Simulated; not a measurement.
# Energy ranking of HfNbO2 structures

Method: DFT PBE, scalar-relativistic, plane waves, PAW. Settings: cutoff 420 eV, Γ-centred meshes spaced at most about 0.3 Å⁻¹, and about 0.25 Å⁻¹ or finer for metals (2π included), Gaussian smearing. No spin polarisation.

The zero of energy is the elements' standard structures at the same level (O₂ as a molecule); no fitted shifts are applied.

Temperature and zero-point effects are left out. Only the structures computed here compete, so a lower one can exist. These runs have no spin–orbit coupling, which can matter for Hf. In R-3m at 11.5 Å³/atom, R-3m at 11.7 Å³/atom, P4/mmm at 11.6 Å³/atom, Cmmm, P4/mmm at 11.4 Å³/atom an odd number of electrons in the primitive cell allows no gap without spin; a larger cell or a magnetic state could open one. A magnetic state wasn't ruled out in cells without spin, among them R-3m at 11.5 Å³/atom, P4/nmm, R-3m at 11.7 Å³/atom, P4/mmm at 11.6 Å³/atom, Cmmm and others.

Invented guesses were relaxed alike, and ends that match in structure were merged. ΔE counts from the first row. Coordination counts O atoms around Hf and Nb (those within 1.25 times the shortest such distance or 1.15 times the sum of covalent radii, 1.27 where that leaves under three; a plus sign parts nearer from farther groups). The ends were matched against large subsets of the Crystallography Open Database and the Materials Project, so a missing match doesn't prove that a structure is unreported.

```csv
#,reached from,type and space group,atoms,Å³/atom,coordination,ΔE (meV/atom),gap on mesh (eV),in databases
1,KBiS2 type (R-3m),R-3m (No. 166),4,11.5,"Hf 6, Nb 6",0,0.00,no match
2,HoCuP2 type (P4/nmm),P4/nmm (No. 129),8,13.0,"Hf 4, Nb 4",47,0.00,no match
3,NaLuS2 type (R-3m),R-3m (No. 166),4,11.7,"Hf 6, Nb 6",115,0.00,no match
4,MnCdO2 type (P4/mmm),P4/mmm (No. 123),4,11.6,"Hf 6, Nb 6",145,0.00,no match
5,random cell,Cmmm (No. 65),4,13.5,"Hf 4, Nb 2+4",181,0.00,no match
6,TiAl2Zn type (P4/mmm),P4/mmm (No. 123),4,11.4,"Hf 8, Nb 8",559,0.00,no match
```

The lowest: Space group R-3m (No. 166), trigonal, a = 2.898 Å, c = 19.053 Å. Hf is surrounded by 6 O at 2.34 Å, 6 Hf at 2.90 Å and 6 Nb at 3.59 Å; Nb has 6 O at 2.28 Å, 6 Nb at 2.90 Å and 6 Hf at 3.59 Å; O has 3 Nb at 2.28 Å and 3 Hf at 2.34 Å. Its energy over the elements is −1.77 eV/atom. Whether it is stable depends on the other phases of the system, which aren't compared here. An observed structure of this formula, if there is one, may be missing.

```
CELL_PARAMETERS angstrom
1.44882 0.83648 6.35095
-1.44882 0.83648 6.35095
0.00000 -1.67295 6.35095
ATOMIC_POSITIONS crystal
Hf 0.50000 0.50000 0.50000
Nb 0.00000 0.00000 0.00000
O 0.74780 0.74780 0.74780
O 0.25220 0.25220 0.25220
```

The second: Space group P4/nmm (No. 129), tetragonal, a = 3.780 Å, c = 7.266 Å. Hf has 4 O at 2.17 Å, 4 O at 2.95 Å and 4 Nb at 3.19 Å; around Nb lie 4 O at 2.31 Å, 4 Nb at 2.67 Å and 4 Hf at 3.19 Å; around O on a site of symmetry -4m2 lie 4 Hf at 2.17 Å; O on a site of symmetry 4mm is surrounded by 4 Nb at 2.31 Å. Counting O atoms around Hf and Nb, the first has Hf 6, Nb 6 and the second has Hf 4, Nb 4. Cells relaxed within their symmetry can be saddle points. Some structure types and database cells were kept out of the candidates from the start, so a known form may be missing.
